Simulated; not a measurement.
The relaxed structure here is a generated cell of MoSe2: the first start was made by placing the elements on the sites of a structure type, and the end was not matched to a known phase here, so it may be hypothetical. Known forms of MoSe2 include space group No. 194.

A relaxed structure of MoSe2. Space group I4₁/amd (No. 141), reached from an anatase-type start that collapsed along c (from 12.73 to 8.50 Å), so it is no longer a normal anatase structure. The numbers are results of PBEsol (plane waves to 420 eV, PAW, scalar-relativistic), not measurements.

```cif
data_Mo4Se8
_chemical_formula_sum 'Mo4 Se8'
_space_group_name_H-M_alt 'I41/amd :1'
_space_group_IT_number 141
_space_group_name_Hall 'I 4bw 2bw -1bw'
_cell_length_a 5.02967
_cell_length_b 5.02967
_cell_length_c 8.50158
_cell_angle_alpha 90.000
_cell_angle_beta 90.000
_cell_angle_gamma 90.000
loop_
_atom_site_label
_atom_site_type_symbol
_atom_site_symmetry_multiplicity
_atom_site_Wyckoff_symbol
_atom_site_fract_x
_atom_site_fract_y
_atom_site_fract_z
_atom_site_occupancy
Mo1 Mo 4 b 0.00000 0.00000 0.50000 1
Se1 Se 8 e 0.00000 0.00000 0.20098 1
```
(The calculation used a cell of 6 atoms; values per cell refer to that cell.)

| Item | Value |
|---|---|
| Volume per atom | 17.92 Å³ |
| Density | 7.84 g/cm³ |
| Band gap | no gap (metallic) |
| Density of states at the Fermi level | about 0.75 states/eV/atom (0.05 eV Fermi–Dirac broadening, 13×13×13 k-mesh) |
| Shortest distances | Mo–Se 2.54 Å; Se–Se 2.83 Å; Mo–Mo 3.29 Å |
| k-mesh | 13×13×13 |

Band energies at high-symmetry points (eV from the Fermi level; labels of this space group; no spin-orbit coupling), from −5 eV up to 3.9 eV:

| point | energies |
|---|---|
| Γ | -4.68 -4.40 -2.86 -2.86 -2.43 -1.20 -1.20 -0.22 -0.11 -0.09 -0.07 1.00 1.00 1.33 1.72 1.72 2.00 |
| X | -3.56 -3.56 -2.39 -2.39 -1.86 -1.86 0.02 0.02 1.33 1.33 1.51 1.51 3.39 3.39 3.59 3.59 |
| P | -4.19 -4.19 -2.00 -2.00 -1.77 -1.77 -0.11 -0.11 0.83 0.83 1.97 1.97 |
| N | -4.53 -4.41 -4.39 -3.38 -3.32 -2.87 -0.75 -0.75 -0.58 -0.18 -0.08 0.01 0.62 1.62 1.80 2.30 |
| M | -4.80 -4.80 -3.13 -3.13 -2.70 -2.70 -2.34 -2.34 -2.25 -2.25 -1.38 -1.38 -0.18 -0.18 -0.06 -0.06 2.17 2.17 2.59 2.59 |
| S | -4.38 -4.01 -3.85 -3.28 -2.38 -2.36 -1.99 -1.34 -0.52 -0.44 -0.28 0.24 0.82 0.96 1.70 2.55 3.41 3.45 |
| S0 | -4.38 -4.01 -3.85 -3.28 -2.38 -2.36 -1.99 -1.34 -0.52 -0.44 -0.28 0.24 0.82 0.96 1.70 2.55 3.41 3.45 |
| R | -4.49 -4.49 -3.52 -3.52 -3.00 -3.00 -1.44 -1.44 -0.38 -0.38 0.98 0.98 1.16 1.16 3.22 3.22 3.78 3.78 |

The run was not spin-polarised, so magnetic states were not tried.

The run could not lower the symmetry of its start; a shaken copy of this end point relaxes with PBEsol to C2/c (No. 15), 0.06 eV/atom lower.
